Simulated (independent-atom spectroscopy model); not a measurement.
## Ion backscattering of DyFe₆Ge₆

Material: DyFe₆Ge₆, density 8.396 g/cm³ (from a DFT-relaxed cell). Simulated ion backscattering from a thin film (Rutherford cross sections with L'Ecuyer screening, mean atomic weights, no energy loss or resonances); ideal resolution, and atoms about as light as the ion give no peak.

Input settings:

```yaml
task: "rbs"
elements: ["Dy", "Fe", "Ge"]
counts: [1, 6, 6]
density: 8.396   # g/cm^3
ion: "He"
ion_energy: 2.0   # MeV
scattering_angle: 160   # deg
```

Conditions: 2 MeV ⁴He ions, scattering angle 160°.

```
energy (keV)  assignment  relative intensity  kinematic factor  cross section (b/sr)
        1514          Fe                65.8            0.7569                 0.919
        1615          Ge               100.0            0.8073                  1.40
        1818          Dy                70.6            0.9089                  5.91
```
